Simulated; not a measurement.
HfO2 (fluorite), relaxed and computed with several functionals (plane waves, PAW).

```csv
functional,a (Å),gap (eV),B₀ by P(V) fit (GPa)
HSE06,5.057,5.41,271
r²SCAN,___,___,___
LDA,5.002,3.66,282
PBE,5.098,3.75,246
```

Q: Some entries are withheld; supply them.

A: 
- r²SCAN, a (Å): 5.059
- r²SCAN, gap (eV): 4.30
- r²SCAN, B₀ by P(V) fit (GPa): 271

Not the usual ambient phase: HfO2, fluorite. Unstable at this level: HfO2, fluorite with r²SCAN; HfO2, fluorite with LDA. All cells were relaxed under the symmetry of their starts (and spin orders); stability against distortions was not tested throughout. Named crystals with no word on spin ran without spin polarisation. Spin–orbit coupling is left out wherever it is not named.

Potentials: the earlier of the program's two PAW sets. The files were generated under PBE; for other functionals the program regenerates the frozen cores, and for LDA and PBEsol the local potential too.

The program is a plane-wave DFT code.
